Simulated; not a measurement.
**SnH5 and its competing phases**

Theory: DFT PBE, scalar-relativistic, plane waves, PAW. Settings: cutoff 420 eV, Γ-centred meshes spaced at most about 0.3 Å⁻¹, and about 0.25 Å⁻¹ or finer for metals (2π included), Gaussian smearing. No spin polarisation.

The zero of energy is the elements' standard structures at the same level (H₂ as a molecule); no fitted shifts are applied. The references include grey tin.

Temperature and zero-point effects are left out. Weakly bound directions are ill-defined at this level, which has no dispersion term. H stands nearly free of neighbours here, and without spin polarisation the energy of such atoms comes out too high. With hydrogen, zero-point motion can shift formation energies by some tens of meV/atom.

The competitors are the elements and 1 reference phase of this chemical system (from databases or known types: SnH4), relaxed at the same level; other known phases may be missing.

The candidate was reached from: random cell.

Space group I4/mmm (No. 139). a = 3.987 Å, b = 3.987 Å, c = 6.070 Å, α = 90.00°, β = 90.00°, γ = 90.00°
| atom | site | symmetry | x | y | z |
| --- | --- | --- | --- | --- | --- |
| Sn | 2b | 4/mmm | 0.5000 | 0.5000 | 0.0000 |
| H | 4d | -4m2 | 0.0000 | 0.5000 | 0.2500 |
| H | 2a | 4/mmm | 0.0000 | 0.0000 | 0.0000 |
| H | 4e | 4mm | 0.5000 | 0.5000 | 0.3449 |

Task: Into what would it decompose?

Result: Its formation energy is 0.678 eV/atom. The lowest competing mixture at this composition is this:

```csv
phase,space group,source,share of atoms,ΔE_f (eV/atom)
Sn,-,element,0.1667,0.000
H₂ gas,-,element,0.8333,0.000
```

The mixture lies at 0.000 eV/atom, and the candidate lies 0.68 eV/atom above it. The candidate matches no cell in the subsets of the Crystallography Open Database and the Materials Project at hand. Such a cell could exist only far from equilibrium. It holds H–H units of three or more atoms (shortest 0.94 Å).
